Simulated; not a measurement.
Input file for the program:

Input:
```yaml
crystal:
  lattice:
    - [3.1465649086, 0.0, 0.0]
    - [-1.5732824543, 2.7250051455, 0.0]
    - [0.0, 0.0, 10.1129415257]
  atoms:
    - { symbol: Mg, position: [0.0, 0.0, 0.0] }
    - { symbol: Mg, position: [0.0, 0.0, 0.5] }
    - { symbol: Mg, position: [0.3333333333, 0.6666666667, 0.25] }
    - { symbol: Mg, position: [0.6666666667, 0.3333333333, 0.75] }
kpoints:
  mp_grid: { grid: [15, 15, 4] }
  band_path:
    path:
      - [[0.0, 0.0, 0.0], [0.5, 0.0, 0.0], [0.3333333333, 0.3333333333, 0.0], [0.0, 0.0, 0.0], [0.0, 0.0, 0.5], [0.5, 0.0, 0.5], [0.3333333333, 0.3333333333, 0.5], [0.0, 0.0, 0.5]]  # Γ-M-K-Γ-A-L-H-A
      - [[0.5, 0.0, 0.5], [0.5, 0.0, 0.0]]  # L-M
      - [[0.3333333333, 0.3333333333, 0.5], [0.3333333333, 0.3333333333, 0.0]]  # H-K
    npoints: 12
basis: { xc_grid: 2 }
hamiltonian:
  xc: lda
  pseudopotentials: { kind: paw }
scf:
  n_extra_bands: 8
  convergence: { dr2_threshold: 0.0000000001 }
  occupations: { method: gaussian, width: 0.1 }
checkpoint: { write: metal.run }
output:
  forces: true
  stress: true
  eigenvalues: true
  cutoff_correction: 700 eV
  dos:
    e_range: [-15.0, 12.0]
    de: 0.05
    nscf_kmesh: { grid: [23, 23, 6] }
    projected: { site_lists: { cell: [Mg] } }
```

Output (shortened):

```
Pseudopotential: Mg, paw, valence charge 10
Functional definition: SPW92
Crystal: 4 atoms, lattice volume = 86.712 Å³
Basis set: ecut = 420 eV, 1665 PW (Γ), exchange–correlation on 48×48×144 points (8 copies of the dense FFT grid, shifted against one another)
Bands: 28, of which v1, the nominal top of the filled ones, is band 20 counted from 1 (19 counted from 0)
Symmetry: 24 space group operations
Space group: P63/mmc (ITA 194), of the structure as read, at distance tolerance 4.4e-5 Å
k-points: 81 of 900
SCF iter   1: F=—  HF=-7606.405845 eV  |F-HF|=—  |Δ(HF+E_count)|=         —  Δρ=6.62e-3  dr2=1.32e-2  ethr=1.77e-3  ⟨swp⟩=7.0  Hψ=11392  notcnv=0  defer=27
preconditioner: auto → Kerker (q_TF=auto, 2.398 Å⁻¹)
SCF iter   2: F=—  HF=-7606.390735 eV  |F-HF|=—  |Δ(HF+E_count)|=   1.51e-2  Δρ=2.47e-3  dr2=2.63e-3  ethr=3.29e-5  ⟨swp⟩=2.0  Hψ=4253  notcnv=0  defer=49
SCF iter   3: F=—  HF=-7606.389860 eV  |F-HF|=—  |Δ(HF+E_count)|=   8.76e-4  Δρ=7.05e-4  dr2=4.86e-4  ethr=6.57e-6  ⟨swp⟩=2.0  Hψ=3362  notcnv=0  defer=49
SCF iter   4: F=—  HF=-7606.389855 eV  |F-HF|=—  |Δ(HF+E_count)|=   4.47e-6  Δρ=1.03e-4  dr2=1.09e-5  ethr=1.21e-6  ⟨swp⟩=1.0  Hψ=2073  notcnv=0  defer=49
SCF iter   5: F=—  HF=-7606.389856 eV  |F-HF|=—  |Δ(HF+E_count)|=   6.03e-7  Δρ=1.64e-5  dr2=1.29e-7  ethr=2.73e-8  ⟨swp⟩=3.0  Hψ=3747  notcnv=0  defer=49
SCF iter   6: F=—  HF=-7606.389854 eV  |F-HF|=—  |Δ(HF+E_count)|=   1.19e-6  Δρ=3.35e-6  dr2=8.37e-9  ethr=3.22e-10  ⟨swp⟩=2.0  Hψ=3535  notcnv=0  defer=49
SCF iter   7: F=—  HF=-7606.389854 eV  |F-HF|=—  |Δ(HF+E_count)|=  2.36e-11  Δρ=1.30e-6  dr2=1.23e-9  ethr=2.09e-11  ⟨swp⟩=2.0  Hψ=3677  notcnv=0  defer=49
SCF iter   8: F=-7606.389854 eV  HF=-7606.389854 eV  |F-HF|=4.55e-12  |Δ(HF+E_count)|=  2.97e-10  Δρ=2.48e-7  dr2=4.20e-11  ethr=1.00e-12  ⟨swp⟩=7.2  Hψ=10758  notcnv=0
SCF 1 converged in 8 iterations: F = -7606.389854 eV  dr2 = 4.20e-11
NSCF: frozen V_eff on 111 k-points
NSCF: frozen V_eff on 224 k-points
SCF converged after 8 iterations
Free energy (F): -7606.389854 eV
Harris-Foulkes:  -7606.389854 eV  (|F-HF|=4.55e-12)
Internal energy: -7606.379369 eV  (E = F + TS)
E sigma→0 (E₀):  -7606.384611 eV
Entropy (-TS):   -0.010486 eV (-2.621 meV/atom)
Estimated correction to a cutoff of 700 eV: -0.000616 eV
Fermi energy:    5.931445 eV
--- Per-component energies (eV) ---
  E_band       = -1411.556152
  E_kinetic    = 302.257147
  E_local      = -6390.260569  (includes V_loc(G=0)·N_el)
  E_nonlocal   = 386.568155
  E_hartree    = 2276.252105
  E_xc         = -113.625614
  E_vxc        = -147.718789  (∫ρ·V_xc dr)
  E_paw        = -1085.157297  (= ΣΔE_a)
  E_vpaw       = -114.906289  (= ΣTr[D̂ρ^β])
  E_aug_tail   = 0.000001  (compensation charges beyond the density's cutoff)
  E_ewald      = -2983.015214
  E_core_change = 0.601917  (= ΣΔE_core)
  E_smearing   = -0.010486  (= −TS)
  E_closure    =  0.000000  (closes the sum)
  Σ components = -7606.389854   (vs F -7606.389854, Δ=0.00e0)
  [band-id]    e_kinetic+e_local+e_nonlocal+2·e_hartree+e_vxc+e_vpaw+e_augmentation_tail = -1411.556135   (vs E_band -1411.556152, Δ=1.69e-5)
--- Forces (eV/Å), atoms counted from 1 ---
  atom   1  Mg     0.00000000     0.00000000     0.00000000
  atom   2  Mg     0.00000000     0.00000000     0.00000000
  atom   3  Mg     0.00000000     0.00000000     0.00000000
  atom   4  Mg     0.00000000     0.00000000     0.00000000
  max |Σ_I F_I| component: 9.25e-18 eV/Å
--- Stress (GPa, compression-positive) ---
        0.006727       0.000000       0.000000
        0.000000       0.006727       0.000000
        0.000000       0.000000      -0.000280
  P = ⅓ Tr σ = 0.0044 GPa (0.044 kbar)
--- Band table (eV; the first three rows and the last of 81) ---
  k-point 0: bands = ["-69.3241", "-69.3234", "-69.3174", "-69.3167", "-36.7712", "-36.7532", "-36.7461", "-36.7360", "-36.7360", "-36.7345", "-36.7345", "-36.7285", "-36.7285", "-36.7279", "-36.7271", "-36.7271", "-1.2315", "0.2346", "0.2349", "4.2553", …
  k-point 1: bands = ["-69.3240", "-69.3235", "-69.3173", "-69.3168", "-36.7696", "-36.7585", "-36.7407", "-36.7358", "-36.7358", "-36.7348", "-36.7348", "-36.7295", "-36.7283", "-36.7283", "-36.7273", "-36.7273", "-1.1390", "-0.4033", "1.0477", "3.1708", …
  k-point 2: bands = ["-69.3237", "-69.3237", "-69.3170", "-69.3170", "-36.7651", "-36.7651", "-36.7353", "-36.7353", "-36.7353", "-36.7353", "-36.7341", "-36.7341", "-36.7277", "-36.7277", "-36.7277", "-36.7277", "-0.8623", "-0.8623", "2.0298", "2.0298", …
  k-point 80: bands = ["-69.3205", "-69.3205", "-69.3146", "-69.3146", "-36.7600", "-36.7600", "-36.7594", "-36.7594", "-36.7534", "-36.7534", "-36.7490", "-36.7490", "-36.7396", "-36.7396", "-36.7376", "-36.7376", "5.5025", "5.5025", "5.5895", "5.5895", …
```

Cost: about 40 core-seconds (a rough figure) on shared cores.

Space group P6_3/mmc (dhcp (α-La type)). The workflow started from a Materials Project entry (that database holds measured and hypothetical structures alike). Its sites differ from those of the usual phase in this space group: another stacking or structure type. The LDA relaxation kept the symmetry of its start; whether a distortion lowers the energy is not shown.

Potentials: the later of the program's two PAW sets.

The program is a plane-wave DFT code.
